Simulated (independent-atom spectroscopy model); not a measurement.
# X-ray reflectivity of NiO / Ag / GaN

Model calculation of the specular X-ray reflectivity by Parratt recursion with Névot-Croce roughness and Henke factors; no beam divergence or background; θ is the grazing angle of incidence, not 2θ. Photon energy 6930.3 eV; layers from the top.

```csv
layer,density (g/cm³),thickness (nm),roughness of its top (nm)
NiO,5.72,2.56,0.85
Ag,10.28,1.82,0.61
GaN,6.15,substrate,0.61
```

(θ (°), log₁₀ R): (0.100, -0.01), (0.150, -0.02), (0.200, -0.02), (0.250, -0.03), (0.300, -0.04), (0.350, -0.07), (0.400, -0.29), (0.450, -0.67), (0.500, -0.91), (0.550, -1.10), (0.600, -1.29), (0.650, -1.47), (0.700, -1.64), (0.750, -1.83), (0.800, -2.01), (0.850, -2.21), (0.900, -2.41), (0.950, -2.62), (1.000, -2.85), (1.050, -3.07), (1.100, -3.30), (1.150, -3.50), (1.200, -3.65), (1.250, -3.72), (1.300, -3.74), (1.350, -3.74), (1.400, -3.74), (1.450, -3.74), (1.500, -3.76), (1.550, -3.79), (1.600, -3.83), (1.650, -3.89), (1.700, -3.95), (1.750, -4.03), (1.800, -4.12), (1.850, -4.22), (1.900, -4.34), (1.950, -4.46), (2.000, -4.59), (2.050, -4.73), (2.100, -4.88), (2.150, -5.04), (2.200, -5.22), (2.250, -5.41), (2.300, -5.61), (2.350, -5.82), (2.400, -6.05), (2.450, -6.30), (2.500, -6.57), (2.550, -6.87)

The reflectivity stays below one half from 0.45° on. Away from its ends the grid shows no minima deeper than 0.02 in log₁₀ R, and log₁₀ R is -6.9 at 2.55°.
